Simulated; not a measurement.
AuI:
```yaml
crystal:
  lattice:
    - [4.31259, 0.00000, 0.00000]
    - [0.00000, 4.31259, 0.00000]
    - [0.00000, 0.00000, 14.12477]
  atoms:
    - { symbol: Au, position: [0.75000, 0.25000, 0.75000] }
    - { symbol: Au, position: [0.25000, 0.25000, 0.25000] }
    - { symbol: Au, position: [0.25000, 0.75000, 0.75000] }
    - { symbol: Au, position: [0.75000, 0.75000, 0.25000] }
    - { symbol: I, position: [0.00000, 0.50000, 0.59867] }
    - { symbol: I, position: [0.00000, 0.50000, 0.09867] }
    - { symbol: I, position: [0.50000, 0.00000, 0.40133] }
    - { symbol: I, position: [0.50000, 0.00000, 0.90133] }
```

Relaxed with r²SCAN+D4. Independent-particle spectrum: no excitons, no local fields, no scissors shift; 0.1 eV broadening; ε₁ of the summed bands alone.

### Question
Tabulate the dielectric function from r²SCAN+D4 (plane waves, PAW).

### Answer


| E (eV) | ε₁ xx | ε₂ xx | ε₁ zz | ε₂ zz |
|---|---|---|---|---|
| 0.0 | 6.57 | 0.00 | 7.10 | 0.00 |
| 0.5 | 6.64 | 0.00 | 7.17 | 0.00 |
| 1.0 | 6.88 | 0.00 | 7.38 | 0.00 |
| 1.5 | 7.37 | 0.00 | 7.79 | 0.00 |
| 2.0 | 8.39 | 0.00 | 8.54 | 0.00 |
| 2.5 | 9.81 | 1.70 | 10.09 | 0.24 |
| 3.0 | 13.86 | 5.62 | 13.11 | 2.84 |
| 3.5 | 4.77 | 8.20 | 14.65 | 6.77 |
| 4.0 | 5.89 | 7.97 | 7.78 | 11.44 |
| 4.5 | 4.94 | 8.82 | 6.71 | 14.89 |
| 5.0 | 0.07 | 7.19 | 0.27 | 8.37 |
| 5.5 | -0.60 | 5.52 | 0.85 | 8.53 |
| 6.0 | 0.37 | 4.29 | 2.28 | 6.13 |
| 6.5 | 0.03 | 3.34 | -1.19 | 8.54 |
| 7.0 | 0.42 | 2.83 | -2.18 | 5.04 |
| 7.5 | 1.15 | 2.15 | -0.66 | 3.69 |
| 8.0 | 2.01 | 2.57 | -1.08 | 4.29 |
| 8.5 | 1.68 | 3.84 | -0.75 | 2.61 |
| 9.0 | 0.98 | 3.49 | -0.36 | 2.97 |
| 9.5 | 0.17 | 3.30 | -0.85 | 2.78 |
| 10.0 | 0.15 | 2.91 | -0.26 | 2.47 |
| 10.5 | -0.02 | 2.55 | -0.26 | 2.25 |
| 11.0 | 0.21 | 2.42 | -0.36 | 2.11 |
| 11.5 | 0.01 | 2.24 | -0.42 | 2.19 |
| 12.0 | -0.06 | 2.10 | -0.42 | 1.83 |

### Question
From ε at 4.1 eV (xx: 5.28 + 8.33i), find n, k, the normal reflectivity and the absorption coefficient.

### Answer
n = 2.75, k = 1.514, R = 33 %, α = 2kE/ħc = 630000 cm⁻¹.

With all bands, ε∞ without local fields is 6.77 (xx = yy), 7.28 (zz).

Space group P4_2/ncm. The workflow started from a Materials Project entry (that database holds measured and hypothetical structures alike); the Crystallography Open Database files this formula in space group No. 138, but the cells were not matched. Its standing as an ambient phase is unchecked. Symmetry was held in the r²SCAN+D4 relaxation; whether a distortion lowers the energy is not shown. Scalar-relativistic: spin–orbit coupling is off unless named, which matters more the heavier the elements.

Potentials: the later of the program's two PAW sets.
